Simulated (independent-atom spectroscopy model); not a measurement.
## X-ray fluorescence of Sr₂La₂CrNiO₈

Material: Sr₂La₂CrNiO₈, density 6.029 g/cm³ (from a DFT-relaxed cell). Calculated with the Sherman equation for a thick sample under monochromatic light: primary fluorescence only, ideal detector. Only a fixed set of main lines is modelled (Kα, Kβ; from Sc Lℓ, Lη, Lα, Lβ1-4,6,15, Lγ1-3; from Gd Mα and Mβ, which are rough), and Siegbahn partners within 80 eV are merged at their weighted mean. Lines under 1 keV or 0.3 % are left out.

Input settings:

```yaml
task: "xrf"
elements: ["Sr", "La", "Cr", "Ni", "O"]
counts: [2, 2, 1, 1, 8]
density: 6.029   # g/cm^3
photon_energy: 40.0   # keV
incidence_angle: 60   # deg
take_off_angle: 40   # deg
```

Conditions: 40 keV photons, incidence 60°, take-off 40° from the surface.

| energy (keV) | assignment | relative intensity | depth (μm) |
| --- | --- | --- | --- |
| 4.649 | La Lα1,2 | 0.75 | 3.6 |
| 5.042 | La Lβ1 | 0.48 | 4.4 |
| 14.142 | Sr Kα1,2 | 9.6 | 18 |
| 15.832 | Sr Kβ1,3 | 1.9 | 23 |
| 33.034 | La Kα2 | 53.6 | 57 |
| 33.442 | La Kα1 | 100.0 | 58 |
| 37.720 | La Kβ3 | 11.6 | 67 |
| 37.801 | La Kβ1 | 22.4 | 67 |
| 38.728 | La Kβ2 | 7.5 | 68 |

The depth is the 1/e sampling depth of each line in this geometry.

No peak is listed for Cr, Ni, O: its lines are not excited, lie outside the range or fall under the cut.
